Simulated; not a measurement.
SiGe:
```
CELL_PARAMETERS angstrom
      1.96046     1.13187     6.39176
     -1.96046     1.13187     6.39176
      0.00000    -2.26375     6.39176
ATOMIC_POSITIONS crystal
  Si 0.93885 0.93885 0.93885
  Si 0.06115 0.06115 0.06115
  Ge 0.43593 0.43593 0.43593
  Ge 0.56407 0.56407 0.56407
```

Relaxed with PBEsol.

**Question.** Decompose the optical modes at the zone centre into irreducible representations, and say which are infrared and Raman allowed.

**Answer.** Point group -3m: Γ_opt = 2A1g + A2u + 2Eg + Eu. Infrared: A2u, Eu. Raman: A1g, Eg.

**Question.** Assign frequencies (DFPT, PBEsol (plane waves, PAW); without the LO–TO term).

**Answer.** Eg 74, A1g 255, A2u 295, Eu 389, Eg 410, A1g 467 cm⁻¹.

Space group R-3m. The start of the workflow was typed in or built on a structure type; neither database checked (COD, Materials Project) lists it. Whether it is the stable phase at ambient conditions was not checked. The PBEsol relaxation kept the symmetry of its start; of distortions, only those at the zone centre were tested.

Potentials: the earlier of the program's two PAW sets. The files were generated under PBE; for other functionals the program regenerates the frozen cores, and for LDA and PBEsol the local potential too.
